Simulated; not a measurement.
Input:

Input:
```yaml
crystal:
  lattice:
    - [4.8276182783, 0.0, 0.0]
    - [0.0, 4.8276182783, 0.0]
    - [0.0, 0.0, 3.2379116427]
  atoms:
    - { symbol: Sn, position: [0.5, 0.5, 0.5] }
    - { symbol: Sn, position: [0.0, 0.0, 0.0] }
    - { symbol: O, position: [0.1934037668, 0.8065962332, 0.5] }
    - { symbol: O, position: [0.8065962332, 0.1934037668, 0.5] }
    - { symbol: O, position: [0.6934037668, 0.6934037668, 0.0] }
    - { symbol: O, position: [0.3065962332, 0.3065962332, 0.0] }
kpoints:
  mp_grid: { grid: [6, 6, 9] }
  band_path:
    path:
      - [[0.0, 0.0, 0.0], [0.0, 0.5, 0.0], [0.5, 0.5, 0.0], [0.0, 0.0, 0.0], [0.0, 0.0, 0.5], [0.0, 0.5, 0.5], [0.5, 0.5, 0.5], [0.0, 0.0, 0.5]]  # Γ-X-M-Γ-Z-R-A-Z
      - [[0.0, 0.5, 0.0], [0.0, 0.5, 0.5]]  # X-R
      - [[0.5, 0.5, 0.0], [0.5, 0.5, 0.5]]  # M-A
      - [VBM, CBM]
    npoints: 12
basis: { xc_grid: 2 }
hamiltonian:
  xc: pbe
  pseudopotentials: { paw: { folder: ./paw }, kind: paw }
scf:
  n_extra_bands: 12
  convergence: { dr2_threshold: 0.0000000001 }
  occupations: { method: fixed }
checkpoint: { write: static.run }
output:
  forces: true
  stress: true
  eigenvalues: true
  cutoff_correction: 700 eV
  dos:
    e_range: [-15.0, 12.0]
    de: 0.05
    nscf_kmesh: { grid: [9, 9, 13] }
    projected: { site_lists: { cell: [O, Sn] } }
```

Output (shortened):

```
Pseudopotential: Sn, paw, valence charge 14
Pseudopotential: O, paw, valence charge 6
Functional definition: PBE
Crystal: 6 atoms, lattice volume = 75.462 Å³
Basis set: ecut = 420 eV, 1495 PW (Γ), exchange–correlation on 72×72×48 points (8 copies of the dense FFT grid, shifted against one another)
Bands: 38, of which v1, the nominal top of the filled ones, is band 26 counted from 1 (25 counted from 0)
Symmetry: 16 space group operations
Space group: P42/mnm (ITA 136), of the structure as read, at distance tolerance 4.2e-5 Å
k-points: 50 of 324
SCF iter   1: F=—  HF=-14318.845223 eV  |F-HF|=—  |Δ(HF+E_count)|=         —  Δρ=7.45e-2  dr2=3.25e0  ethr=3.10e-3  ⟨swp⟩=4.1  Hψ=7321  notcnv=0  defer=497
preconditioner: auto → Resta (q_TF=auto, 2.564 Å⁻¹)
SCF iter   2: F=—  HF=-14318.177685 eV  |F-HF|=—  |Δ(HF+E_count)|=   6.68e-1  Δρ=3.59e-2  dr2=4.67e-1  ethr=3.10e-3  ⟨swp⟩=3.0  Hψ=3671  notcnv=0  defer=498
SCF iter   3: F=—  HF=-14318.146070 eV  |F-HF|=—  |Δ(HF+E_count)|=   3.16e-2  Δρ=1.26e-2  dr2=9.83e-2  ethr=8.98e-4  ⟨swp⟩=3.0  Hψ=2703  notcnv=0  defer=500
SCF iter   4: F=—  HF=-14318.148193 eV  |F-HF|=—  |Δ(HF+E_count)|=   2.12e-3  Δρ=2.21e-3  dr2=2.50e-3  ethr=1.89e-4  ⟨swp⟩=2.6  Hψ=2255  notcnv=0  defer=500
SCF iter   5: F=—  HF=-14318.151065 eV  |F-HF|=—  |Δ(HF+E_count)|=   2.87e-3  Δρ=6.73e-4  dr2=2.21e-4  ethr=4.81e-6  ⟨swp⟩=2.0  Hψ=2273  notcnv=0  defer=500
SCF iter   6: F=—  HF=-14318.151436 eV  |F-HF|=—  |Δ(HF+E_count)|=   3.71e-4  Δρ=1.01e-4  dr2=5.75e-6  ethr=4.25e-7  ⟨swp⟩=2.0  Hψ=2412  notcnv=0  defer=500
SCF iter   7: F=—  HF=-14318.151419 eV  |F-HF|=—  |Δ(HF+E_count)|=   1.66e-5  Δρ=1.70e-5  dr2=1.83e-7  ethr=1.11e-8  ⟨swp⟩=2.0  Hψ=2355  notcnv=0  defer=343
SCF iter   8: F=—  HF=-14318.151421 eV  |F-HF|=—  |Δ(HF+E_count)|=   1.87e-6  Δρ=2.01e-6  dr2=3.53e-9  ethr=3.53e-10  ⟨swp⟩=2.7  Hψ=3046  notcnv=0  defer=342
SCF iter  10: F=-14318.151421 eV  HF=-14318.151421 eV  |F-HF|=5.46e-12  |Δ(HF+E_count)|=  1.87e-10  Δρ=1.03e-7  dr2=5.47e-12  ethr=1.00e-12  ⟨swp⟩=12.0  Hψ=11192  notcnv=0
SCF 1 converged in 10 iterations: F = -14318.151421 eV  dr2 = 5.47e-12
NSCF: frozen V_eff on 40 k-points
NSCF: frozen V_eff on 34 k-points
NSCF: frozen V_eff on 5 k-points
NSCF: frozen V_eff on 5 k-points
NSCF: frozen V_eff on 5 k-points
NSCF: frozen V_eff on 5 k-points
NSCF: frozen V_eff on 5 k-points
NSCF: frozen V_eff on 5 k-points
NSCF: frozen V_eff on 124 k-points
NSCF: frozen V_eff on 105 k-points
SCF converged after 10 iterations
Free energy (F): -14318.151421 eV
Harris-Foulkes:  -14318.151421 eV  (|F-HF|=5.46e-12)
Internal energy: -14318.151421 eV  (E = F + TS)
E sigma→0 (E₀):  -14318.151421 eV
Estimated correction to a cutoff of 700 eV: -0.014787 eV
Fermi energy:    8.777303 eV
--- Per-component energies (eV) ---
  E_band       = -152.571636
  E_kinetic    = 1013.624546
  E_local      = -3267.912173  (includes V_loc(G=0)·N_el)
  E_nonlocal   = 500.296559
  E_hartree    = 1478.627268
  E_xc         = -534.925828
  E_vxc        = -522.673801  (∫ρ·V_xc dr)
  E_paw        = -9399.337360  (= ΣΔE_a)
  E_vpaw       = -833.165188  (= ΣTr[D̂ρ^β])
  E_aug_tail   = 0.003803  (compensation charges beyond the density's cutoff)
  E_ewald      = -4108.528236
  E_smearing   =  0.000000  (= −TS)
  E_closure    = 0.000000  (closes the sum)
  Σ components = -14318.151421   (vs F -14318.151421, Δ=0.00e0)
  [band-id]    e_kinetic+e_local+e_nonlocal+2·e_hartree+e_vxc+e_vpaw+e_augmentation_tail = -152.571718   (vs E_band -152.571636, Δ=-8.16e-5)
--- Forces (eV/Å), atoms counted from 1 ---
  atom   1  Sn     0.00000000     0.00000000     0.00000000
  atom   2  Sn     0.00000000     0.00000000     0.00000000
  atom   3  O     -0.00015429     0.00015429     0.00000000
  atom   4  O      0.00015429    -0.00015429     0.00000000
  atom   5  O     -0.00015429    -0.00015429     0.00000000
  atom   6  O      0.00015429     0.00015429     0.00000000
  max |Σ_I F_I| component: 3.47e-18 eV/Å
--- Stress (GPa, compression-positive) ---
        0.000705       0.000000       0.000000
        0.000000       0.000705       0.000000
        0.000000       0.000000       0.000903
  P = ⅓ Tr σ = 0.0008 GPa (0.008 kbar)
--- Band table (eV; the first three rows and the last of 50) ---
  k-point 0: bands = ["-12.2519", "-11.5957", "-11.3965", "-11.3682", "-11.3682", "-11.2966", "-11.2722", "-11.2031", "-11.1701", "-11.1701", "-9.8678", "-8.1562", "-8.1562", "-6.6400", "0.8247", "4.8900", "4.8900", "5.0122", "5.8799", "6.8027", "6.8137", …
  k-point 1: bands = ["-12.2000", "-11.5403", "-11.4644", "-11.4644", "-11.3776", "-11.3044", "-11.2682", "-11.2033", "-11.1838", "-11.1838", "-9.8012", "-7.9919", "-7.9919", "-6.7208", "0.8241", "4.9010", "4.9966", "4.9966", "5.9580", "5.9603", "6.7018", …
  k-point 2: bands = ["-12.0604", "-11.6829", "-11.6829", "-11.4284", "-11.3257", "-11.3125", "-11.2575", "-11.2120", "-11.2120", "-11.2047", "-9.5838", "-7.6003", "-7.6003", "-6.9727", "0.8521", "4.5644", "4.7120", "5.2710", "5.2710", "6.1865", "6.2412", …
  k-point 49: bands = ["-12.0299", "-12.0299", "-11.6325", "-11.6325", "-11.2616", "-11.2616", "-11.2175", "-11.2175", "-11.1826", "-11.1826", "-8.1589", "-8.1589", "-6.9797", "-6.9797", "1.1061", "1.1061", "4.0773", "4.0773", "6.2267", "6.2267", "6.3450", …
```

Cost: about 30 core-seconds (a rough figure) on shared cores.

Space group P4_2/mnm (rutile). The cell was relaxed with PBE under the symmetry of its start. Spin–orbit coupling is left out wherever it is not named.

Potentials: the earlier of the program's two PAW sets.

The program is a plane-wave DFT code.
